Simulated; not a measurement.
Re3B under compression: one row to predict

The structure comes from a generated guess, relaxed at this level; another structure or a mixture of phases may lie lower.

All numbers below come from DFT PBE, scalar-relativistic, plane waves, PAW. Settings of the last relaxation (4-atom cell): 420 eV, 12×12×6 k points, Gaussian smearing of 0.10 eV, no spin polarisation.

```xyz
4
Lattice="2.8417 0.0000 0.0000 -1.4209 2.4610 0.0000 0.0000 0.0000 7.3415" Properties=species:S:1:pos:R:3 pbc="T T T"
Re    1.4209    0.8203    0.0000
Re    0.0000    1.6407    5.1516
Re    0.0000    1.6407    2.1899
B     1.4209    0.8203    3.6707
```

The cell was set to several volumes, with shape and atoms relaxed at each where symmetry leaves them free. Pressure is positive in compression, and energies count from the lowest row. No row has a gap on its mesh.

| row | V (Å³/atom) | P (GPa) | ΔE (meV/atom) |
| --- | --- | --- | --- |
| 1 | 11.295 | 59.90 | 256.9 |
| 2 | 11.680 | ? | ? |
| 3 | 12.065 | 25.16 | 57.1 |
| 4 | 12.450 | 11.58 | 13.5 |
| 5 | 12.835 | 0.03 | 0.0 |
| 6 | 13.221 | -9.79 | 12.1 |
| 7 | 13.606 | -18.12 | 46.0 |
| 8 | 14.119 | -27.28 | 119.4 |

Question: Find B = −V·ΔP/ΔV from rows 4 and 6 and from rows 1 and 3, and from the two its slope B′ and its value B0 at zero pressure.

Answer: Rows 4 and 6 give −(12.450 + 13.221)/2 × (-9.79 − (11.58))/(13.221 − 12.450) = 355.8 GPa at a mean pressure of 0.90 GPa. Rows 1 and 3 give −(11.295 + 12.065)/2 × (25.16 − (59.90))/(12.065 − 11.295) = 527.0 GPa at a mean pressure of 42.53 GPa. So B′ = (527.0 − 355.8)/(42.53 − (0.90)) = 4.11 and B0 = 355.8 − 4.11 × (0.90) = 352.1 GPa. A third-order Birch–Murnaghan fit to all the energies gives B0 = 353.9 GPa and B′ = 4.4.

Question: Estimate the pressure and energy of row 2.

Answer: From row 5, V0 = 12.835 × (1 + (0.03)/352.1) = 12.836 Å³/atom. Murnaghan's form P = (B0/B′)·[(V0/V)^B′ − 1] gives (352.1/4.11) × [(12.836/11.680)^4.11 − 1] = 40.60 GPa; the computed pressure is 41.12 GPa, so the estimate is off by -0.52 GPa. The work of compression from row 3, with the mean of the two pressures, gives ΔE = 57.1 + (40.60 + 25.16)/2 × (12.065 − 11.680)/160.2 × 1000 = 136.1 meV/atom (1 eV/Å³ = 160.2 GPa); the computed value is 136.1 meV/atom.

These runs have no spin–orbit coupling, which can matter for Re. All volumes keep the k mesh of the relaxed cell. A later test with randomly moved atoms came back to the same energy, though modes that don't fit the test's cell weren't probed.

Wall times with 4 atoms in the input, where recorded: PBE fixed-volume relaxation (7 runs), 17 to 25 s each; PBE cell relaxation (2 runs), 15 to 26 s each. They ran on one thread of Intel Xeon 6975P-C (Granite Rapids). Launch command: `dft run input.yaml --threads 1 --pin off --max-ram 2560MiB --backend cpu --events-out ev --progress --plain --runs-dir out`. This isn't a like-for-like benchmark. The hosts were shared, and the program was a development build.
